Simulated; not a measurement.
Bi$_{2}$TeO$_{2}$:
```
CELL_PARAMETERS angstrom
      4.03594     0.00000     0.00000
     -2.01797     3.49523     0.00000
      0.00000     0.00000     7.33040
ATOMIC_POSITIONS crystal
  Bi 0.66667 0.33333 0.79837
  Bi 0.33333 0.66667 0.20163
  Te 0.00000 0.00000 0.50000
  O  0.66667 0.33333 0.11438
  O  0.33333 0.66667 0.88562
```

Relaxed with PBEsol. Special points in fractions of this cell's reciprocal vectors: Γ (0.000, 0.000, 0.000); M (0.500, 0.000, 0.000); K (0.333, 0.333, 0.000); A (0.000, 0.000, 0.500); L (0.500, 0.000, 0.500); H (0.333, 0.333, 0.500).

### Question
List the band energies nearest the Fermi level at these points for PBEsol with spin–orbit coupling (plane waves, PAW).

### Answer
In eV from the Fermi level; about four levels below and three above (degenerate sets whole), none deeper than 8.9 eV; points with the same levels are listed once.

```csv
k,below,above
Γ,-0.62 -0.62 -0.14 -0.14,1.20 1.20 1.35 1.35
M,-1.42 -1.42 -1.08 -1.08,1.02 1.02 2.29 2.29
K,-1.44 -1.44 -1.43 -1.43,0.64 0.64 1.40 1.40
A,-0.32 -0.32 -0.08 -0.08,0.21 0.21 2.06 2.06
L,-1.69 -1.69 -1.12 -1.12,0.21 0.21 2.64 2.64
H,-1.71 -1.71 -1.68 -1.68,1.39 1.39 2.09 2.09
```

Space group P-3m1. The start of the workflow was typed in or built on a structure type; neither database checked (COD, Materials Project) lists it. Its standing as an ambient phase is unchecked. The PBEsol relaxation kept the symmetry of its start; its stability against distortions is not shown here. The volume moved by 21 % from the start of the relaxation.

Potentials: the earlier of the program's two PAW sets. The files were generated under PBE; for other functionals the program regenerates the frozen cores, and for LDA and PBEsol the local potential too.
